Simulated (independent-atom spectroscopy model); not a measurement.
Electron backscattering and penetration of Sm₂Ge₅Pt₃

Material: Sm₂Ge₅Pt₃, density 10.749 g/cm³ (from a DFT-relaxed cell). Monte Carlo simulation with 6000 electron tracks, free-atom Dirac elastic cross sections and the Joy-Luo stopping power; no straggling, secondaries or channelling.

Beam tilt 70° from the normal.

| beam (keV) | backscatter coefficient | mean exit energy / beam energy | depth holding 99 % of tracks (nm) | median deposition depth (nm) | radius holding 90 % of exits (nm) |
| --- | --- | --- | --- | --- | --- |
| 3 | 0.64 | 0.79 | 46 | 9.4 | 27 |
| 25 | 0.66 | 0.85 | 1100 | 290 | 620 |
| 30 | 0.66 | 0.86 | 1500 | 400 | 820 |

Run: 1.2 s of CPU time on 1 thread of Intel(R) Xeon(R) Processor @ 2.60GHz (shared host), peak memory 0.87 GiB.
